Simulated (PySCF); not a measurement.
# Cl2Si (SMILES Cl[Si]Cl): properties at several levels of theory

**Molecular properties.** Dipole moment: 1.16 D (HF/def2-TZVPD, PySCF) [1]. Dipole moment: 0.79 D (PBE/def2-TZVPD, PySCF) [2]. Dipole moment: 0.92 D (ωB97X/def2-TZVPD, PySCF) [2]. Highest occupied level: -10.28 eV (HF/def2-TZVPD, PySCF) [1]. Highest occupied level: -6.70 eV (PBE/def2-TZVPD, PySCF) [2]. Highest occupied level: -10.02 eV (ωB97X/def2-TZVPD, PySCF) [2]. Mean static polarisability: 56.0 bohr³ (HF/def2-TZVPD, PySCF) [1]. Mean static polarisability: 60.4 bohr³ (PBE/def2-TZVPD, PySCF) [2]. Mean static polarisability: 57.9 bohr³ (ωB97X/def2-TZVPD, PySCF) [2]. Orbital gap: 10.44 eV (HF/def2-TZVPD, PySCF) [1]. Orbital gap: 3.01 eV (PBE/def2-TZVPD, PySCF) [2]. Orbital gap: 9.19 eV (ωB97X/def2-TZVPD, PySCF) [2].

[1] gas phase, geometry PBE-D3(BJ)/def2-TZVP. [2] gas phase, geometry PBE0-D3(BJ)/def2-TZVP.

Read each number with its level of theory.
